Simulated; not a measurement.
A generated cell, not matched to a known phase here, of Zn₆S₅O: P31m (No. 157), hP12; a = b = 6.4911 Å, c = 6.1298 Å, α = β = 90.00°, γ = 120.00°; Zn 2b (0.333, 0.667, 0.993); Zn 1a (0.000, 0.000, 0.048); Zn 3c (0.298, 0.298, 0.489); S 2b (0.333, 0.667, 0.375); O 1a (0.000, 0.000, 0.378); S 3c (0.321, 0.321, 0.874). Method: PBE (plane waves to 420 eV, PAW, scalar-relativistic). Element references, the lowest calculated here: S (Fddd), Zn (P6₃/mmc), O (C2/m, ferromagnetic, forced by one molecule a cell; α-O2 is antiferromagnetic); gases are represented by their molecular solids.

Total energies (eV/atom, σ → 0; comparable only within this code, potentials and settings):

```json
[
 {"phase": "Zn6S5O (P31m)", "E (eV/atom)": "-2083.341"},
 {"phase": "S (Fddd)", "E (eV/atom)": "-902.059"},
 {"phase": "Zn (P6₃/mmc)", "E (eV/atom)": "-3319.030"},
 {"phase": "O (C2/m)", "E (eV/atom)": "-564.981"}
]
```

**Question.** What is the formation energy of this P31m form of Zn6S5O from the elements?

**Answer.** E_f = -2083.341 − [6 × (-3319.030) + 5 × (-902.059) + 1 × (-564.981)] / 12 = -0.89 eV/atom (-10.6 eV per formula unit).

A lower structure of this composition may exist.

Static energies, no anion corrections, no zero-point energy. Values are rounded to 0.01 eV/atom. Not shown to be the ambient phase of their composition (a lower form may be missing, and a cell relaxed within its start's symmetry can be a saddle point): Zn6S5O (P31m). The compounds carry no spin polarisation.
